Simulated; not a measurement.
The following input was run with an electronic-structure code.

```yaml
crystal:
  lattice:
    - [0.0, 3.831126, 3.831126]
    - [3.831126, 0.0, 3.831126]
    - [3.831126, 3.831126, 0.0]
  atoms:
    - { symbol: Zn, position: [0.0, 0.0, 0.0] }
    - { symbol: Tl, position: [0.5, 0.5, 0.5] }
    - { symbol: Tl, position: [0.25, 0.25, 0.25] }
    - { symbol: Tl, position: [0.7793647351, 0.7206352649, 0.7793647351] }
basis:
  ecutwfc: 420
kpoints:
  mp_grid: { grid: [8, 8, 8] }
hamiltonian:
  xc: pbe
scf:
  occupations: { method: gaussian, width: 0.1 }
output:
  forces: true
  stress: true
  eigenvalues: true
  populations: true
  write_density: true
  write_potential: true
  elf: true
  volumetric_format: npy
```

Run as
```bash
dft run input.yaml --threads 1 --pin off --max-ram 1331MiB --backend cpu --events-out ev --progress --plain --runs-dir out
```

Method: DFT PBE, scalar-relativistic, plane waves, PAW.

From the run's log, abridged (final results; tables in files aren't shown):

```
SCF 1 converged in 7 iterations: F = -37650.919222 eV  dr2 = 2.74e-8
SCF converged after 7 iterations
Free energy (F): -37650.919222 eV
Harris-Foulkes:  -37650.919222 eV  (|F-HF|=3.37e-9)
Internal energy: -37650.908063 eV  (E = F + TS)
E sigma→0 (E₀):  -37650.913643 eV
Entropy (-TS):   -0.011159 eV (-2.790 meV/atom)
Fermi energy:    9.087164 eV
--- Per-component energies (eV) ---
  E_band       = 5.803504
  E_kinetic    = 1129.790444
  E_local      = -4510.669183  (includes V_loc(G=0)·N_el)
  E_nonlocal   = 1563.961790
  E_hartree    = 1756.027282
  E_xc         = -827.723911
  E_vxc        = -475.972128  (∫ρ·V_xc dr)
  E_paw        = -32319.192991  (= ΣΔE_a)
  E_vpaw       = -1213.367792  (= ΣTr[D̂ρ^β])
  E_aug_tail   = -0.000246  (compensation charges beyond the density's cutoff)
  E_ewald      = -4443.101247
  E_smearing   = -0.011159  (= −TS)
--- Forces (eV/Å), atoms counted from 1 ---
  atom   1  Zn     0.00000000     0.06055422     0.00000000
  atom   2  Tl     0.00000000     0.21380535     0.00000000
  atom   3  Tl     0.00000000     0.06831643     0.00000000
  atom   4  Tl     0.00000000    -0.34268072     0.00000000
--- Stress (GPa, compression-positive) ---
        0.327418       0.000000      -0.581201
        0.000000       0.199109       0.000000
       -0.581201       0.000000       0.327418
  P = ⅓ Tr σ = 0.2846 GPa (2.846 kbar)
--- Band table (eV; the first three rows and the last of 95) ---
  k-point 0: bands = ["-2.6982", "-2.6981", "-2.6459", "-2.6412", "-2.5944", "-2.4685", "-2.4624", "-2.4594", "-2.2154", "-2.1982", "-2.1520", "-2.1426", "-2.1263", "-2.1054", "-2.0968", "-0.4486", "2.2185", "2.2230", "2.2341", "2.2655", "2.2667", "5.0799", "6.0995", "9.1408", "9.7081", "9.7682", "9.8855", "10.2043", "10.2522", "10.4787", "10.9503"]
  k-point 1: bands = ["-2.6995", "-2.6802", "-2.6702", "-2.6506", "-2.6139", "-2.4458", "-2.4401", "-2.4178", "-2.2249", "-2.2025", "-2.1728", "-2.1655", "-2.1241", "-2.1164", "-2.0825", "-0.3194", "2.2152", "2.2203", "2.2312", "2.2638", "2.2654", "4.8966", "5.8163", "8.6211", "9.0870", "9.3942", "9.4109", "10.6760", "10.6933", "11.0828", "11.1598"]
  k-point 2: bands = ["-2.7268", "-2.7070", "-2.6565", "-2.6242", "-2.6165", "-2.4082", "-2.4034", "-2.3458", "-2.2693", "-2.2257", "-2.2030", "-2.1946", "-2.1673", "-2.1071", "-2.0599", "0.0734", "2.1832", "2.2241", "2.2304", "2.2601", "2.2634", "4.1332", "5.3909", "7.8348", "8.9388", "9.0786", "9.5194", "10.1513", "10.3608", "12.1059", "12.1341"]
  k-point 94: bands = ["-2.7353", "-2.6937", "-2.6855", "-2.6437", "-2.5036", "-2.3875", "-2.3664", "-2.3593", "-2.3131", "-2.3080", "-2.2828", "-2.2181", "-2.1494", "-2.0649", "-2.0366", "1.8867", "2.1222", "2.2283", "2.2465", "2.2599", "2.2614", "2.7323", "4.2711", "6.0982", "6.7076", "6.7396", "13.3051", "13.5867", "13.9448", "13.9884", "14.6079"]
--- Löwdin populations: 4 sites ---
  site symbol q [e]
     0     Zn     11.0869
     1     Tl     13.1594
     2     Tl     13.2997
     3     Tl     13.3073
  spilling = 0.002876 (of n_electrons = 51.000000)
```

Self-consistency was reached.

Spin–orbit coupling is left out, which can shift energies with elements as heavy as these.

Cost: the PBE single point behind this (4 atoms in its input) took 59 s of wall time on one thread (processor not recorded). The program was a development build.
